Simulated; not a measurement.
AgRhO$_{2}$:
```
AgRhO2
1.0
    1.51221     0.87308     6.11397
   -1.51221     0.87308     6.11397
    0.00000    -1.74615     6.11397
Ag Rh O
1 1 2
Direct
  0.00000   0.00000   0.00000
  0.50000   0.50000   0.50000
  0.88750   0.88750   0.88750
  0.11250   0.11250   0.11250
```

Relaxed with LDA. Special points in fractions of this cell's reciprocal vectors: Γ (0.000, 0.000, 0.000); T (0.500, 0.500, 0.500); H2 (0.820, 0.180, 0.500); H0 (0.500, -0.180, 0.180); L (0.500, 0.000, 0.000); S0 (0.340, -0.340, 0.000); S2 (0.660, 0.000, 0.340); F (0.500, 0.000, 0.500).

List the band energies nearest the valence-band maximum at these points for DFT-LDA with PAW potentials.

In eV from the valence-band maximum; about four levels below and three above (degenerate sets whole), none deeper than 8.9 eV; points with the same levels are listed once.

```
k                           below           above
--  -----------------------------  --------------
Γ   -3.25 -3.25 -1.85 -1.85 -1.12  1.51 3.03 3.03
T   -2.28 -2.28 -1.87 -1.87 -0.12  2.21 2.84 2.84
H2        -2.09 -1.50 -0.43 -0.01  2.20 2.22 4.83
L         -1.78 -1.20 -0.84 -0.52  2.16 2.48 2.75
S0        -2.08 -1.51 -0.41 -0.02  2.19 2.20 5.12
F         -2.41 -1.00 -0.83 -0.35  2.16 2.27 2.93
```

Space group R-3m. The workflow started from a Materials Project entry (that database holds measured and hypothetical structures alike); the Crystallography Open Database copy checked does not list it. Its standing as an ambient phase is unchecked. Symmetry was held in the LDA relaxation; of distortions, only those at the zone centre were tested. The run is not spin-polarised. Scalar-relativistic: spin–orbit coupling is off unless named, which matters more the heavier the elements.

Potentials: the later of the program's two PAW sets.
